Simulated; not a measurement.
CdS (wurtzite, space group No. 186) under volume change, r²SCAN (plane waves, PAW), shape and atoms relaxed at each volume.

| V (Å³/atom) | E − E(relaxed) (meV/atom) | P (GPa) | gap on the k-mesh (eV) |
|---|---|---|---|
| 23.114 | 45.9 | 7.02 | 1.86 |
| 23.876 | 19.2 | 4.28 | 1.78 |
| 24.638 | 4.5 | 1.96 | 1.71 |
| 25.400 | 0.0 | 0.00 | 1.63 |
| 26.162 | 4.1 | -1.67 | 1.56 |
| 26.925 | 15.5 | -3.09 | 1.49 |
| 27.687 | 33.2 | -4.29 | 1.42 |

Task: What does a third-order Birch–Murnaghan fit give for V₀, B₀ and B′?

Result: V₀ = 25.40 Å³/atom, B₀ = 60.3 GPa, B′ = 4.5.

Task: How does the gap respond to pressure near equilibrium?

Result: dE_g/d ln V ≈ -2.5 eV, so dE_g/dP = −(dE_g/d ln V)/B₀ ≈ 41 meV/GPa (for the gap sampled on this mesh).

Space group P6_3mc (wurtzite). The cell was relaxed with r²SCAN under the symmetry of its start; phonons on a q-mesh show no instability. Scalar-relativistic: spin–orbit coupling is off unless named, which matters more the heavier the elements.

Potentials: the later of the program's two PAW sets.
